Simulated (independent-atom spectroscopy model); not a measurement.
**Ion backscattering of MgAu₄Se₄Cl₄O₁₂**

Material: MgAu₄Se₄Cl₄O₁₂, density 4.788 g/cm³ (from a DFT-relaxed cell). Simulated ion backscattering from a thin film (Rutherford cross sections with L'Ecuyer screening, mean atomic weights, no energy loss or resonances); ideal resolution, and atoms about as light as the ion give no peak.

Conditions: 1.5 MeV ⁴He ions, scattering angle 160°.

```tsv
energy (keV)	assignment	relative intensity	kinematic factor	cross section (b/sr)
556	O	2.8	0.3708	0.139
787	Mg	0.56	0.5247	0.334
966	Cl	4.6	0.6441	0.689
1232	Se	18.7	0.8214	2.80
1386	Au	100.0	0.9242	14.9
```
